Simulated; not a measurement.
YN (rock salt)

```
YN
1.0
    0.00000     2.42808     2.42808
    2.42808     0.00000     2.42808
    2.42808     2.42808     0.00000
Y N
1 1
Direct
  0.00000   0.00000   0.00000
  0.50000   0.50000   0.50000
```

The slice is a {100} plane (indices of the conventional cell) through the point (0.000, 0.000, 0.000) (fractional), spanned by u = [100] and v = [0 1 -1] in vectors of this cell: u (3.43 Å) and v (3.43 Å, at 90° to u). It covers one period; positions are fractions (u, v).

Calculation: PBEsol (plane waves to 420 eV, PAW, scalar-relativistic). k mesh 12×12×12. These are valence fields of a PAW run, semicore shells included where kept as valence: close to a nucleus they are smooth pseudo fields. The relaxation of YN began in P3_121 and ended in this group. YN is run without spin polarisation. YN was relaxed with its symmetry unable to fall.

Question: What is the ELF at the density minimum of the shortest Y–N line in this plane (2.43 Å)?

Answer: 0.2.

Question: What is the valence density on the shortest Y–N line in this plane (2.43 Å), at its minimum between the atoms?

Answer: 0.35 e/Å³.

Question: Sketch the electron localisation function (ELF) on this plane as a map.

Answer: 
```
|xxxxx99985200000000000258999xxxx|
|xxxxx99974200000000000247999xxxx|
|xxxx9998631000111110001368999xxx|
|xxx999975210012333210012579999xx|
|99999986310012455542100136899999|
|99999864211134667664311124689999|
|99987642111356788876531112467899|
|88765321113578899988753111235678|
|55432111135789999999875311112345|
|22211011357899999999987531101122|
|00000013578999999999998753100000|
|00000135789999xxxxx9999875310000|
|0000124689999xxxxxxx999986421000|
|000124678999xxxxxxxxx99987642100|
|000135689999xxxxxxxxx99998653100|
|000135789999xxxxxxxxx99998753100|
|000135689999xxxxxxxxx99998653100|
|000124678999xxxxxxxxx99987642100|
|0000124689999xxxxxxx999986421000|
|00000135789999xxxxx9999875310000|
|00000013578999999999998753100000|
|22211011357899999999987531101122|
|55432111135789999999875311112345|
|88765321113578899988753111235678|
|99987642111356788876531112467899|
|99999864211134667664311124689999|
|99999986310012455542100136899999|
|xxx999975210012333210012579999xx|
|xxxx9998631000111110001368999xxx|
|xxxxx99974200000000000247999xxxx|
|xxxxx99985200000000000258999xxxx|
|xxxxx99985200000000000258999xxxx|
```
Scale: ten equal steps from 0.06 (start of '0') to 0.86 (end of '9'), in the order '0123456789'. Values: electron localisation function (ELF). The map has 32 points along u (one character each, u = 0 at the left) and 32 along v (v = 0 in the bottom row). Points within 0.5 Å of a nucleus are blanked (x), as the pseudised field means little there.
